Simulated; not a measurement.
An input:

Input:
```yaml
crystal:
  lattice:
    - [5.1432497845, 0.0, 0.0]
    - [0.0, 5.1432497845, 0.0]
    - [0.0, 0.0, 5.1432497845]
  atoms:
    - { symbol: Al, position: [0.0, 0.0, 0.0] }
    - { symbol: Al, position: [0.5, 0.5, 0.5] }
    - { symbol: Nb, position: [0.25, 0.0, 0.5] }
    - { symbol: Nb, position: [0.75, 0.0, 0.5] }
    - { symbol: Nb, position: [0.5, 0.75, 0.0] }
    - { symbol: Nb, position: [0.5, 0.25, 0.0] }
    - { symbol: Nb, position: [0.0, 0.5, 0.75] }
    - { symbol: Nb, position: [0.0, 0.5, 0.25] }
kpoints:
  mp_grid: { grid: [8, 8, 8] }
  band_path:
    path:
      - [[0.0, 0.0, 0.0], [0.0, 0.5, 0.0], [0.5, 0.5, 0.0], [0.0, 0.0, 0.0], [0.5, 0.5, 0.5], [0.0, 0.5, 0.0]]  # Γ-X-M-Γ-R-X
      - [[0.5, 0.5, 0.5], [0.5, 0.5, 0.0]]  # R-M
    npoints: 18
basis: { xc_grid: 2 }
hamiltonian:
  xc: pbesol
  pseudopotentials: { kind: paw }
scf:
  n_extra_bands: 16
  convergence: { dr2_threshold: 0.0000000001 }
  occupations: { method: gaussian, width: 0.1 }
checkpoint: { write: metal.run }
output:
  forces: true
  stress: true
  eigenvalues: true
  cutoff_correction: 700 eV
  dos:
    e_range: [-15.0, 12.0]
    de: 0.05
    nscf_kmesh: { grid: [12, 12, 12] }
    projected: { site_lists: { cell: [Al, Nb] } }
```

Q: How many symmetry operations and irreducible k-points will the run report?

A: 48 operations, 35 of 512 k-points.

Q: With a cutoff of 420 eV, how many plane waves at Γ?

A: 2601.

It took roughly 40 core-seconds on shared server cores.

Space group Pm-3n (A15 (Cr3Si type)). The first step of the workflow began from a Materials Project structure, measured or hypothetical; the Crystallography Open Database copy checked does not list it. Whether it is the stable phase at ambient conditions was not checked. Symmetry was held in the PBEsol relaxation; of distortions, only those at the zone centre were tested. The run is not spin-polarised.

Potentials: the later of the program's two PAW sets.

The program is a plane-wave DFT code.
